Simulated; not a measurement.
CaF2 (fluorite, Fm-3m) at seven volumes, plane-wave PAW PBEsol, scaled uniformly. One row is withheld.

```
V (Å³/atom)  P (GPa)  gap on the k-mesh (eV)
-----------  -------  ----------------------
12.076         10.10                    7.84
12.474          6.15                    7.64
12.872          2.82                    7.45
13.271          0.00                    7.26
13.669         -2.39                    7.09
14.067         -4.41                    6.93
14.465             ?                       ?
```

Question: Fit the shown pressures and predict the withheld one.

Answer: Third-order Birch–Murnaghan: P = (3/2)B₀(x^(7/2) − x^(5/2))[1 + (3/4)(B′ − 4)(x − 1)] with x = (V₀/V)^(2/3). Least squares on the six rows gives V₀ = 13.270 Å³/atom, B₀ = 86.34 GPa, B′ = 4.55. At V = 14.465, x = 0.9441 and P = -6.12 GPa. The run itself gave -6.13 GPa.

Question: Do the same for the gap.

Answer: A parabola in y = ln(V/V₀) gives E_g = 7.26 + (-5.9)y + (2)y² eV; at y = 0.0862 that is 6.77 eV. The run gave 6.78 eV.

The cell was relaxed with PBEsol under the symmetry of its start.

Potentials: the earlier of the program's two PAW sets. The files were generated under PBE; for other functionals the program regenerates the frozen cores, and for LDA and PBEsol the local potential too.
